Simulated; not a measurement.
**How far is this YbI₂ from the hull?**

The calculation used DFT PBE, scalar-relativistic, plane waves, PAW. Settings: cutoff 420 eV, Γ-centred meshes spaced at most about 0.3 Å⁻¹ (2π included), Gaussian smearing. No spin polarisation.

Energies over the elements count from the elements' standard structures at the same level, with no fitted energy shifts.

These are static total energies at zero pressure. Weakly bound directions are ill-defined at this level, which has no dispersion term (P-3m1), and this can change margins and order among such cells. Spin–orbit coupling, which can matter for I, is left out. The reference form of I is held partly by dispersion forces, which this level lacks. The 4f shell of Yb is treated without a Hubbard U.

The competitors are the elements and 1 reference phase of this chemical system (from databases or known types: YbI2), relaxed at the same level; other known phases may be missing.

The candidate was reached from: random cell.

```xyz
3
Lattice="0.0000 3.9007 3.9007 3.9007 0.0000 3.9007 3.9007 3.9007 0.0000" Properties=species:S:1:pos:R:3 pbc="T T T"
Yb    3.9007    3.9007    3.9007
I     1.9504    1.9504    1.9504
I     5.8511    5.8511    5.8511
```

Question: Is it stable, and against what?

Answer: Not the lowest form: another structure of the same formula lies lower. Its formation energy is -1.341 eV/atom. The lowest competing phase at this composition is this:

```csv
phase,space group,source,share of atoms,ΔE_f (eV/atom)
YbI2,P-3m1 (No. 164),Materials Project,1.0000,-1.518
```

The candidate lies 177 meV/atom above this phase. The candidate matches no cell in the subsets of the Crystallography Open Database and the Materials Project at hand. It is metastable at best. Whether it is a true minimum wasn't tested by phonons. It has the fluorite type.
